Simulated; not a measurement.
Sr2H3NO6 in space group P-62m (No. 189; Pearson symbol hP12) at seven volumes, LDA in a plane-wave PAW code, shape and atoms relaxed at each. One row is withheld.

```tsv
V (Å³/atom)	P (GPa)	gap on the k-mesh (eV)
9.467	8.42	2.46
9.779	5.10	2.54
10.091	2.32	2.62
10.403	-0.01	2.69
10.715	-1.95	2.76
11.027	?	?
11.340	-4.94	2.90
```

Fit the shown pressures and predict the withheld one.

P = (3/2)B₀(x^(7/2) − x^(5/2))[1 + (3/4)(B′ − 4)(x − 1)] with x = (V₀/V)^(2/3). Least squares on the six rows gives V₀ = 10.402 Å³/atom, B₀ = 70.8 GPa, B′ = 4.94. At V = 11.027, x = 0.9618 and P = -3.58 GPa. The run itself gave -3.58 GPa.

Do the same for the gap.

A parabola in y = ln(V/V₀) gives E_g = 2.69 + (2.4)y + (0)y² eV; at y = 0.0583 that is 2.83 eV. The run gave 2.83 eV.

The first step of the workflow began from a Materials Project structure, measured or hypothetical; the Crystallography Open Database files this formula in space group No. 189, but the cells were not matched. Its standing as an ambient phase is unchecked. Symmetry was held in the LDA relaxation. At this level the phase is dynamically unstable (imaginary phonons). Scalar-relativistic: spin–orbit coupling is off unless named, which matters more the heavier the elements.

Potentials: the later of the program's two PAW sets.
